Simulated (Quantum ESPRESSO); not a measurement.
```
CELL_PARAMETERS angstrom
      4.53280     0.00000     0.00000
      0.00000     4.62520     0.00000
      0.00000     0.00000     7.03790
ATOMIC_POSITIONS crystal
  Be 0.04261 0.69335 0.62627
  Be 0.45739 0.30665 0.12627
  Be 0.54261 0.80665 0.37373
  Be 0.95739 0.19335 0.87373
  O  0.17173 0.11370 0.05593
  O  0.32827 0.88630 0.55593
  O  0.67173 0.38630 0.94407
  O  0.82827 0.61370 0.44407
  O  0.15613 0.39585 0.72662
  O  0.34387 0.60415 0.22662
  O  0.65613 0.10415 0.27338
  O  0.84387 0.89585 0.77338
  H  0.27675 0.09086 0.57850
  H  0.22325 0.90914 0.07850
  H  0.77675 0.40914 0.42150
  H  0.72325 0.59086 0.92150
  H  0.35354 0.41215 0.78555
  H  0.14646 0.58785 0.28555
  H  0.85354 0.08785 0.21445
  H  0.64646 0.91215 0.71445
```
The cell was made here from an entry of the Crystallography Open Database (unchecked): atoms relaxed with PBE in the measured cell (PBE without dispersion, pw.x of a modified build of Quantum ESPRESSO, symmetry kept).  Stability against distortions was not tested.

A lattice sum over point charges, one formal value an element (Be +2, H +1, O -2), with no Sternheimer factor, costs far less than a self-consistent run. Taken along the main axis of each site's self-consistent tensor, it gives:

| site | V along that axis, point charges (a.u.) |
|---|---|
| O1 (atoms 5, 6, 7, 8) | 0.231 |
| O2 (atoms 9, 10, 11, 12) | 0.222 |
| H1 (atoms 13, 14, 15, 16) | -0.626 |
| H2 (atoms 17, 18, 19, 20) | -0.628 |

Question: How do the values of a PBE PAW density (pw.x of Quantum ESPRESSO, JTH datasets) with the all-electron reconstruction of Petrilli and co-workers compare?

Answer: 
```tsv
site	Vzz, PAW (a.u.)	PAW over point charges
O1	1.028	4.4
O2	1.015	4.6
H1	0.347	-0.6
H2	0.339	-0.5
```
Along that axis the sign differs on H1, H2.  Cores are frozen. Against all-electron runs on small test molecules, this scheme's |Vzz| missed by −2 to +6 % on O, −3 to +1 % on H.
